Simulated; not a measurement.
Total density of states per atom from the unnamed program at the r²SCAN+D4 level (PAW), in 0.25 eV bins, energy from the Fermi level:

```json
[
 {"E (eV)": "-7.85", "states/eV/atom": "0.22"},
 {"E (eV)": "-7.60", "states/eV/atom": "0.21"},
 {"E (eV)": "-7.35", "states/eV/atom": "0.20"},
 {"E (eV)": "-7.10", "states/eV/atom": "0.19"},
 {"E (eV)": "-6.85", "states/eV/atom": "0.18"},
 {"E (eV)": "-6.60", "states/eV/atom": "0.17"},
 {"E (eV)": "-6.35", "states/eV/atom": "0.16"},
 {"E (eV)": "-6.10", "states/eV/atom": "0.16"},
 {"E (eV)": "-5.85", "states/eV/atom": "0.15"},
 {"E (eV)": "-5.60", "states/eV/atom": "0.14"},
 {"E (eV)": "-5.35", "states/eV/atom": "0.14"},
 {"E (eV)": "-5.10", "states/eV/atom": "0.13"},
 {"E (eV)": "-4.85", "states/eV/atom": "0.13"},
 {"E (eV)": "-4.60", "states/eV/atom": "0.12"},
 {"E (eV)": "-4.35", "states/eV/atom": "0.12"},
 {"E (eV)": "-4.10", "states/eV/atom": "0.11"},
 {"E (eV)": "-3.85", "states/eV/atom": "0.11"},
 {"E (eV)": "-3.60", "states/eV/atom": "0.11"},
 {"E (eV)": "-3.35", "states/eV/atom": "0.11"},
 {"E (eV)": "-3.10", "states/eV/atom": "0.11"},
 {"E (eV)": "-2.85", "states/eV/atom": "0.12"},
 {"E (eV)": "-2.60", "states/eV/atom": "0.12"},
 {"E (eV)": "-2.35", "states/eV/atom": "0.13"},
 {"E (eV)": "-2.10", "states/eV/atom": "0.13"},
 {"E (eV)": "-1.85", "states/eV/atom": "0.14"},
 {"E (eV)": "-1.60", "states/eV/atom": "0.14"},
 {"E (eV)": "-1.35", "states/eV/atom": "0.15"},
 {"E (eV)": "-1.10", "states/eV/atom": "0.15"},
 {"E (eV)": "-0.85", "states/eV/atom": "0.16"},
 {"E (eV)": "-0.60", "states/eV/atom": "0.17"},
 {"E (eV)": "-0.35", "states/eV/atom": "0.18"},
 {"E (eV)": "-0.10", "states/eV/atom": "0.19"},
 {"E (eV)": "0.15", "states/eV/atom": "0.20"},
 {"E (eV)": "0.40", "states/eV/atom": "0.22"},
 {"E (eV)": "0.65", "states/eV/atom": "0.24"},
 {"E (eV)": "0.90", "states/eV/atom": "0.29"},
 {"E (eV)": "1.15", "states/eV/atom": "0.44"},
 {"E (eV)": "1.40", "states/eV/atom": "0.38"},
 {"E (eV)": "1.65", "states/eV/atom": "0.32"},
 {"E (eV)": "1.90", "states/eV/atom": "0.29"},
 {"E (eV)": "2.15", "states/eV/atom": "0.28"},
 {"E (eV)": "2.40", "states/eV/atom": "0.28"},
 {"E (eV)": "2.65", "states/eV/atom": "0.37"},
 {"E (eV)": "2.90", "states/eV/atom": "0.40"},
 {"E (eV)": "3.15", "states/eV/atom": "0.37"}
]
```

Problem. Pick the material that matches.
A. P, flat triangular-type layer
B. B, flat triangular-type layer
C. In, flat triangular-type layer
D. Pd, flat triangular-type layer

Solution. B, B, flat triangular-type layer

Space group P6/mmm (flat triangular-type). The layer was typed in or built on a layer type; whether it exists free-standing was not checked. It is flat by the symmetry kept. Symmetry was held in the r²SCAN+D4 relaxation; whether a distortion lowers the energy is not shown.

Potentials: the later of the program's two PAW sets.
